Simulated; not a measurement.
In plane-wave PAW PBE, BPO₄ in the tetragonal phase (I-4; B on 2d, P on 2a, O on 8g) relaxes to a = 4.434 Å, c = 6.709 Å. B has 4 nearest neighbours from 1.47 Å (tetrahedral); P has 4 nearest neighbours from 1.55 Å (tetrahedral); O has 2 nearest neighbours from 1.47 Å (bent). Its formation energy from the elements is -2265 meV/atom, with no fitted shifts.

The Kohn–Sham gap is 7.25 eV (indirect). The valence maximum lies at M and the conduction minimum at Γ.

The first step of the workflow began from a Materials Project structure, measured or hypothetical; the Crystallography Open Database files this formula in space group No. 82, but the cells were not matched. Whether it is the stable phase at ambient conditions was not checked. The PBE relaxation kept the symmetry of its start; whether a distortion lowers the energy is not shown. The references are the lowest solids computed at this level, not always the standard phases (solids in place of the gases).

Potentials: the earlier of the program's two PAW sets.
